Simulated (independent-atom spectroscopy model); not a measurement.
Model calculation of the angle-resolved photoelectron peak ratio of a uniform film on a substrate, with effective attenuation lengths from TPP-2M inelastic mean free paths (nominal band gaps) corrected for elastic scattering by the single-scattering albedo, Dirac-Hartree-Slater cross sections, magic-angle geometry in the dipole approximation. Angles are from the surface normal. Film Co (8.43 g/cm³) on SrTiO₃ (5.12 g/cm³), photon energy 1486.7 eV, peaks Co 2p3/2 (film) and O 1s (substrate).

Attenuation lengths: 0.927 nm for the film peak in the film, 1.19 nm for the substrate peak in the film and 1.58 nm in the substrate.

Task: The model is R = R∞·[1 − exp(−d/(L_f cos θ))]/exp(−d/(L_s cos θ)), with L_f and L_s the lengths of the film and substrate peaks in the film, and R∞ = 4.206 the ratio of the two bulk signals. How thick is the film?

```
emission angle (°)  film/substrate ratio
                 0                  1.77
                10                  1.80
                20                  1.90
                30                  2.09
                40                  2.40
                45                  2.64
                50                  2.95
                55                  3.38
```

Result: d = 0.35 nm. At normal emission 1 − exp(−d/L_f) = 0.315 and exp(−d/L_s) = 0.746, which gives R ≈ 1.77.
